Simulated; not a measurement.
Total density of states per atom from LDA (plane waves, PAW), in 0.25 eV bins, energy from the valence-band maximum:

(E (eV), states/eV/atom): (-7.86, 0.00); (-7.61, 0.00); (-7.36, 0.00); (-7.11, 0.00); (-6.86, 0.00); (-6.61, 0.00); (-6.36, 0.00); (-6.11, 0.00); (-5.86, 0.00); (-5.61, 0.00); (-5.36, 0.00); (-5.11, 0.00); (-4.86, 0.00); (-4.61, 0.00); (-4.36, 0.00); (-4.11, 0.08); (-3.86, 0.30); (-3.61, 0.49); (-3.36, 0.76); (-3.11, 1.33); (-2.86, 1.14); (-2.61, 0.66); (-2.36, 1.07); (-2.11, 1.17); (-1.86, 0.83); (-1.61, 0.78); (-1.36, 1.09); (-1.11, 1.43); (-0.86, 1.62); (-0.61, 1.09); (-0.36, 1.55); (-0.11, 0.60); (0.14, 0.00); (0.39, 0.00); (0.64, 0.00); (0.89, 0.00); (1.14, 0.00); (1.39, 0.00); (1.64, 0.00); (1.89, 0.00); (2.14, 4.80); (2.39, 5.51); (2.64, 4.46); (2.89, 2.31); (3.14, 1.35); (3.39, 0.24); (3.64, 0.00); (3.89, 0.00); (4.14, 0.00); (4.39, 0.00); (4.64, 0.00); (4.89, 0.00); (5.14, 0.00); (5.39, 0.00)

Task: Pick the material that matches.
(A) CeO2, fluorite
(B) BiClO, P4/nmm (Bi on 2c, Cl on 2c, O on 2a)
(C) OsO2, rutile
(D) LaOF, P4/nmm (La on 2c, O on 2b, F on 2a)

Result: A, CeO2, fluorite. Top 1 eV of the valence band: O 2p 80 %, Ce 4f 13 %. Bottom 1 eV of the conduction band: Ce 4f 93 %, O 2p 5 %. Projections are on Löwdin-orthogonalised atomic valence shells; empty p or d shells of many metals are not among them.

Space group Fm-3m (fluorite). Symmetry was held in the LDA relaxation; phonons on a q-mesh show no instability. The run is not spin-polarised. The 4f shell is in the valence. No Hubbard U is applied. Scalar-relativistic: spin–orbit coupling is off unless named, which matters more the heavier the elements.

Potentials: the later of the program's two PAW sets.
